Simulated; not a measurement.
MoS2:
```xyz
3
Lattice="1.5926 0.9195 7.4308 -1.5926 0.9195 7.4308 0.0000 -1.8390 7.4308" Properties=species:S:1:pos:R:3 pbc="T T T"
Mo     0.0000     0.0000    22.2875
S      0.0000     0.0000     8.9886
S      0.0000     0.0000     5.8634
```

Relaxed with PBE. Special points in fractions of this cell's reciprocal vectors: Γ (0.000, 0.000, 0.000); T (0.500, 0.500, 0.500); H2 (0.823, 0.177, 0.500); H0 (0.500, -0.177, 0.177); L (0.500, 0.000, 0.000); S0 (0.338, -0.338, 0.000); S2 (0.662, 0.000, 0.338); F (0.500, 0.000, 0.500).

Q: List the band energies nearest the valence-band maximum at these points for the unnamed program at the PBE level (PAW).

A: In eV from the valence-band maximum; about four levels below and three above (degenerate sets whole), none deeper than 8.9 eV; points with the same levels are listed once.

```csv
k,below,above
Γ,-1.71 -1.71 -1.68 -0.39,2.55 2.55 2.80 2.80
T,-2.24 -1.71 -1.71 0.00,2.55 2.55 2.79 2.79
H2,-3.74 -3.08 -2.33 -0.23,1.47 2.85 3.32
L,-3.36 -2.02 -1.18 -0.85,2.03 2.52 3.72
S0,-3.75 -3.07 -2.34 -0.23,1.45 2.85 3.33
F,-3.36 -2.11 -1.19 -0.81,2.02 2.55 3.58
```

Space group R3m. The PBE relaxation kept the symmetry of its start. No spin polarisation was allowed. A crystal of weakly bound layers computed without a dispersion correction: the cell and the soft elastic constants depend strongly on that. Spin–orbit coupling is left out wherever it is not named.

Potentials: the earlier of the program's two PAW sets.
